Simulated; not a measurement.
A plane-wave DFT run (scalar-relativistic PAW potentials unless the input names others): input and command.

```yaml
crystal:
  lattice:
    - [7.7631052919, 0.0, 0.0]
    - [-3.881552646, 6.723046395, 0.0]
    - [0.0, 0.0, 4.3778196873]
  atoms:
    - { symbol: Ba, position: [0.3499526022, 0.0, 0.0] }
    - { symbol: Ba, position: [0.6500473978, 0.6500473978, 0.0] }
    - { symbol: Ba, position: [0.0, 0.3499526022, 0.0] }
    - { symbol: S, position: [0.7018098853, 0.0, 0.5], spin: 0.17 }
    - { symbol: S, position: [0.2981901147, 0.2981901147, 0.5], spin: 0.17 }
    - { symbol: S, position: [0.0, 0.7018098853, 0.5], spin: 0.17 }
    - { symbol: F, position: [0.3333333333, 0.6666666667, 0.0] }
    - { symbol: F, position: [0.6666666667, 0.3333333333, 0.0] }
    - { symbol: F, position: [0.0, 0.0, 0.5], spin: 0.2 }
basis:
  ecutwfc: 420
kpoints:
  mp_grid: { grid: [6, 6, 8] }
hamiltonian:
  xc: pbe
scf:
  occupations: { method: gaussian, width: 0.1 }
  max_iter: 60
output:
  forces: true
  eigenvalues: true
  stress: true
magnetization:
  spin_polarized: true
  initial_magnetization: 1
```

```bash
dft run input.yaml --threads 1 --pin off --max-ram 2560MiB --backend cpu --events-out ev --progress --plain --runs-dir out
```

Abridged log:
```
Pseudopotentials: kind: paw
Pseudopotential: Ba, paw, valence charge 10, recommended cutoff 420 eV (normal)
Pseudopotential: S, paw, valence charge 6, recommended cutoff 420 eV (normal)
Pseudopotential: F, paw, valence charge 7, recommended cutoff 420 eV (normal)
Functional definition: PBE
Crystal: 9 atoms, lattice volume = 228.486 Å³
Basis set: ecut = 420 eV, 4437 PW (Γ), exchange–correlation on 108×108×60 points (8 copies of the dense FFT grid, shifted against one another)
Bands: 44, of which v1, the nominal top of the filled ones, is band 35 counted from 1 (34 counted from 0)
Symmetry: 12 space group operations
Space group: P-62m (ITA 189), of the structure as read, at distance tolerance 6.1e-5 Å
Magnetic group: BNS 189.221 (UNI 1451), of the structure as read, at distance tolerance 6.1e-5 Å
k-points: 35 of 288 (time reversal used)
Initial density: superposition of atomic densities (chi_scale 0.1, normalization cell, long waves kept (reshape's long-wave potential 0.03 eV rms))
Starting moments: Σ|m| = 1 μB on 9 of 9 sites
Initial wavefunctions: pseudopotential atomic-orbital guess
Functional: x = pbe(κ = 0.804, μ = 0.21951497), c = pbe(β = 0.06672455)
SCF iter   1: F=—  HF=-23022.382689 eV  |F-HF|=—  |Δ(HF+E_count)|=         —  Δρ=1.55e-1 (↑1.55e-1 ↓1.48e-1) dr2=2.68e2  dr2_m=4.35e-2  M=0.232 μB ∫|m|=0.249 μB  β_m=0.30  ethr=3.10e-3  ⟨swp⟩=12.0  Hψ=19109  notcnv=0
spin=Collinear: Kerker preconditioning applied to the charge; magnetization (m = ρ↑ − ρ↓) channel mixes plain (no charge-response kernel on spin).
SCF iter   2: F=—  HF=-22993.530886 eV  |F-HF|=—  |Δ(HF+E_count)|=    2.89e1  Δρ=4.51e-2 (↑4.24e-2 ↓4.51e-2) dr2=1.22e1  dr2_m=2.72e-2  M=0.736 μB ∫|m|=0.750 μB  β_m=0.30  ethr=3.10e-3  ⟨swp⟩=5.3  Hψ=12858  notcnv=0  defer=144
SCF iter   3: F=—  HF=-22991.478012 eV  |F-HF|=—  |Δ(HF+E_count)|=    2.05e0  Δρ=1.88e-2 (↑1.88e-2 ↓1.87e-2) dr2=3.67e0  dr2_m=3.51e-2  M=0.914 μB ∫|m|=0.930 μB  β_m=0.30  ethr=3.10e-3  ⟨swp⟩=2.4  Hψ=6429  notcnv=0  defer=145
SCF iter   4: F=—  HF=-22990.750928 eV  |F-HF|=—  |Δ(HF+E_count)|=   7.27e-1  Δρ=1.42e-2 (↑8.45e-3 ↓1.42e-2) dr2=2.10e0  dr2_m=4.40e-2  M=0.983 μB ∫|m|=1.003 μB  β_m=0.30  ethr=3.10e-3  ⟨swp⟩=3.1  Hψ=6660  notcnv=0  defer=140
SCF iter   5: F=—  HF=-22990.214623 eV  |F-HF|=—  |Δ(HF+E_count)|=   5.36e-1  Δρ=8.97e-3 (↑8.97e-3 ↓7.23e-3) dr2=3.91e-1  dr2_m=1.47e-2  M=0.998 μB ∫|m|=1.024 μB  β_m=0.30  ethr=3.05e-3  ⟨swp⟩=5.1  Hψ=6603  notcnv=0  defer=140
SCF iter   6: F=—  HF=-22990.194500 eV  |F-HF|=—  |Δ(HF+E_count)|=   2.01e-2  Δρ=4.75e-3 (↑4.75e-3 ↓3.64e-3) dr2=8.41e-2  dr2_m=9.83e-3  M=1.000 μB ∫|m|=1.033 μB  β_m=0.30  ethr=5.66e-4  ⟨swp⟩=2.0  Hψ=6323  notcnv=0  defer=139
SCF iter   7: F=—  HF=-22990.231790 eV  |F-HF|=—  |Δ(HF+E_count)|=   3.73e-2  Δρ=3.13e-3 (↑1.94e-3 ↓3.13e-3) dr2=4.09e-2  dr2_m=5.97e-3  M=1.000 μB ∫|m|=1.040 μB  β_m=0.30  ethr=1.22e-4  ⟨swp⟩=2.1  Hψ=4950  notcnv=0  defer=139
Mixer restart at iter 7: flushing history
spin-set hold released at iteration 7 (site moments contracting): the magnetisation degrees of freedom join the quasi-Newton model from the next iteration; the mixer history was flushed
SCF iter   8: F=—  HF=-22990.233234 eV  |F-HF|=—  |Δ(HF+E_count)|=   1.44e-3  Δρ=1.51e-3 (↑1.36e-3 ↓1.51e-3) dr2=1.28e-2  dr2_m=3.01e-3  M=1.000 μB ∫|m|=1.046 μB  β_m=0.41  ethr=5.93e-5  ⟨swp⟩=2.0  Hψ=3143  notcnv=0  defer=139
   ...
SCF iter  10: F=—  HF=-22990.245421 eV  |F-HF|=—  |Δ(HF+E_count)|=   6.08e-3  Δρ=3.71e-4 (↑2.67e-4 ↓3.71e-4) dr2=1.34e-3  dr2_m=7.01e-5  M=1.000 μB ∫|m|=1.073 μB  β_m=0.74  ethr=1.14e-5  ⟨swp⟩=2.0  Hψ=5035  notcnv=0  defer=139
SCF iter  11: F=—  HF=-22990.246342 eV  |F-HF|=—  |Δ(HF+E_count)|=   9.21e-4  Δρ=2.43e-4 (↑2.43e-4 ↓2.07e-4) dr2=4.52e-4  dr2_m=3.28e-5  M=1.000 μB ∫|m|=1.074 μB  β_m=0.78  ethr=1.94e-6  ⟨swp⟩=2.1  Hψ=4832  notcnv=0  defer=139
SCF iter  12: F=—  HF=-22990.246597 eV  |F-HF|=—  |Δ(HF+E_count)|=   2.55e-4  Δρ=5.70e-5 (↑5.14e-5 ↓5.70e-5) dr2=1.70e-5  dr2_m=4.32e-6  M=1.000 μB ∫|m|=1.072 μB  β_m=0.89  ethr=6.55e-7  ⟨swp⟩=2.0  Hψ=4971  notcnv=0  defer=139
SCF iter  13: F=—  HF=-22990.246556 eV  |F-HF|=—  |Δ(HF+E_count)|=   4.16e-5  Δρ=2.27e-5 (↑1.23e-5 ↓2.27e-5) dr2=3.97e-6  dr2_m=2.75e-7  M=1.000 μB ∫|m|=1.071 μB  β_m=0.94  ethr=2.46e-8  ⟨swp⟩=2.0  Hψ=4961  notcnv=0  defer=139
SCF iter  14: F=—  HF=-22990.246556 eV  |F-HF|=—  |Δ(HF+E_count)|=   5.45e-7  Δρ=6.29e-6 (↑4.06e-6 ↓6.29e-6) dr2=8.54e-7  dr2_m=1.70e-8  M=1.000 μB ∫|m|=1.071 μB  β_m=0.97  ethr=5.76e-9  ⟨swp⟩=2.3  Hψ=4396  notcnv=0  defer=139
SCF iter  15: F=—  HF=-22990.246556 eV  |F-HF|=—  |Δ(HF+E_count)|=   9.89e-8  Δρ=2.65e-6 (↑2.65e-6 ↓1.95e-6) dr2=1.10e-7  dr2_m=5.49e-9  M=1.000 μB ∫|m|=1.071 μB  β_m=0.99  ethr=1.24e-9  ⟨swp⟩=2.7  Hψ=4720  notcnv=0  defer=139
SCF iter  16: F=—  HF=-22990.246556 eV  |F-HF|=—  |Δ(HF+E_count)|=   3.60e-8  Δρ=1.14e-6 (↑4.80e-7 ↓1.14e-6) dr2=6.68e-9  dr2_m=6.94e-10  M=1.000 μB ∫|m|=1.071 μB  β_m=0.99  ethr=1.45e-10  ⟨swp⟩=15.3  Hψ=16398  notcnv=0
SCF iter  17: F=-22990.246556 eV  HF=-22990.246556 eV  |F-HF|=5.75e-9  |Δ(HF+E_count)|=   4.15e-9  Δρ=1.15e-6 (↑7.31e-7 ↓1.15e-6) dr2=6.74e-9  dr2_m=1.40e-10  M=1.000 μB ∫|m|=1.071 μB  ethr=9.68e-12  ⟨swp⟩=3.0  Hψ=7503  notcnv=0
SCF 1 converged in 17 iterations: F = -22990.246556 eV  dr2 = 6.74e-9
SCF converged after 17 iterations
Magnetization: 1.0002 μB (35.0001 up, 33.9999 down)
Absolute magnetization: 1.0699 μB (∫|ρ↑−ρ↓|, with the PAW one-centre terms)
Spin contamination: 0.0067 ħ² per cell (⟨S²⟩ above its minimum at these occupations)
Per-site moments (μB) at R_I (Å): [(0.00330534, 1.04183716), (0.00330534, 1.04183716), (0.00330534, 1.04183716), (0.15222195, 0.95488851), (0.15222195, 0.95488851), (0.15222195, 0.95488851), (0.00327544, 1.04183716), (0.00327544, 1.04183716), (0.18495210, 0.95488851)]
Free energy (F): -22990.246556 eV
Harris-Foulkes:  -22990.246556 eV  (|F-HF|=5.75e-9)
Internal energy: -22990.201526 eV  (E = F + TS)
E sigma→0 (E₀):  -22990.224041 eV
Entropy (-TS):   -0.045031 eV (-5.003 meV/atom)
Fermi energy:    5.383004 eV
--- Forces (eV/Å), atoms counted from 1 ---
  atom   1  Ba     0.00766254     0.00000000     0.00000000
  atom   2  Ba    -0.00383127    -0.00663595     0.00000000
  atom   3  Ba    -0.00383127     0.00663595     0.00000000
  atom   4  S      0.00254648     0.00000000     0.00000000
  atom   5  S     -0.00127324    -0.00220531     0.00000000
  atom   6  S     -0.00127324     0.00220531     0.00000000
  atom   7  F      0.00000000     0.00000000     0.00000000
  atom   8  F      0.00000000     0.00000000     0.00000000
  atom   9  F      0.00000000     0.00000000     0.00000000
--- Stress (GPa, compression-positive) ---
        0.021080       0.000000       0.000000
        0.000000       0.021080       0.000000
        0.000000       0.000000      -0.015977
  P = ⅓ Tr σ = 0.0087 GPa (0.087 kbar)
```

Apart from outputs, empty bands and the relaxation, which only the reference makes, the input differs from a reference run on usual settings in magnetization: {"spin_polarized": true} → {"spin_polarized": true, "initial_magnetization": 1}; scf.max_iter: not typed → 60. The reference, at the same geometry, ended its own course with pressure 0.01 GPa, largest force 0.008 eV/Å, no gap on the mesh. This run converged in 17 SCF iterations with an energy at zero smearing within 0.01 meV/atom of the reference's, pressure 0.01 GPa, largest force 0.008 eV/Å, no gap on the mesh.

It took 2 min on 1 thread of Arm Neoverse V1, with other jobs on the host, peak memory 0.75 GiB.